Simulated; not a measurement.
Q: SrAg2Ge2 in space group I4/mmm (No. 139; Ge on 4e, Ag on 4d, Sr on 2a) is relaxed with DFT-PBEsol with PAW potentials. What lattice parameters of the conventional cell result?

A: a = 4.417 Å, c = 10.681 Å.

Q: Give the free coordinates with the occupied sites.

A: In one choice of origin and axes:

```
atom  site  symmetry       x       y       z
----  ----  --------  ------  ------  ------
Ge      4e       4mm  0.0000  0.0000  0.3848
Ag      4d      -4m2  0.0000  0.5000  0.2500
Sr      2a     4/mmm  0.0000  0.0000  0.0000
```

Q: Is it a metal or does it have a gap at this level?

A: No gap at this level.

The workflow started from an entry of the Crystallography Open Database (COD). Its standing as an ambient phase is unchecked. The PBEsol relaxation kept the symmetry of its start; whether a distortion lowers the energy is not shown. No spin polarisation was allowed. Spin–orbit coupling is left out wherever it is not named.

Potentials: the later of the program's two PAW sets.
